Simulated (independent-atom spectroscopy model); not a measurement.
## X-ray reflectivity of TiN / Si / LiF / GaN

Calculated: specular X-ray reflectivity by Parratt recursion with Névot-Croce roughness and Henke factors; no beam divergence or background; θ is the grazing angle of incidence, not 2θ. Photon energy 8047.8 eV; layers from the top.

```csv
layer,density (g/cm³),thickness (nm),roughness of its top (nm)
TiN,4.77,1.95,0.65
Si,2.29,12.3,0.6
LiF,2.48,1.85,0.41
GaN,6.15,substrate,0.62
```

| θ (°) | log₁₀ R |
| --- | --- |
| 0.1 | -0.02 |
| 0.15 | -0.03 |
| 0.2 | -0.05 |
| 0.25 | -0.12 |
| 0.3 | -0.15 |
| 0.35 | -0.49 |
| 0.4 | -1.34 |
| 0.45 | -3.81 |
| 0.5 | -1.89 |
| 0.55 | -1.70 |
| 0.6 | -1.88 |
| 0.65 | -2.41 |
| 0.7 | -3.40 |
| 0.75 | -2.77 |
| 0.8 | -2.47 |
| 0.85 | -2.52 |
| 0.9 | -2.83 |
| 0.95 | -3.47 |
| 1 | -3.65 |
| 1.05 | -3.22 |
| 1.1 | -3.11 |
| 1.15 | -3.27 |
| 1.2 | -3.69 |
| 1.25 | -4.34 |
| 1.3 | -4.10 |
| 1.35 | -3.82 |
| 1.4 | -3.82 |
| 1.45 | -4.08 |
| 1.5 | -4.65 |
| 1.55 | -5.22 |
| 1.6 | -4.71 |
| 1.65 | -4.53 |
| 1.7 | -4.64 |
| 1.75 | -5.03 |
| 1.8 | -5.96 |
| 1.85 | -6.03 |
| 1.9 | -5.45 |
| 1.95 | -5.39 |
| 2 | -5.63 |
| 2.05 | -6.27 |
| 2.1 | -7.42 |
| 2.15 | -6.44 |
| 2.2 | -6.25 |
| 2.25 | -6.44 |
| 2.3 | -6.97 |
| 2.35 | -7.23 |
| 2.4 | -6.85 |
| 2.45 | -6.78 |
| 2.5 | -7.04 |
| 2.55 | -7.86 |

The reflectivity stays below one half from 0.35° on. Away from its ends the grid shows 8 minima deeper than 0.02 in log₁₀ R, and log₁₀ R is -7.9 at 2.55°.
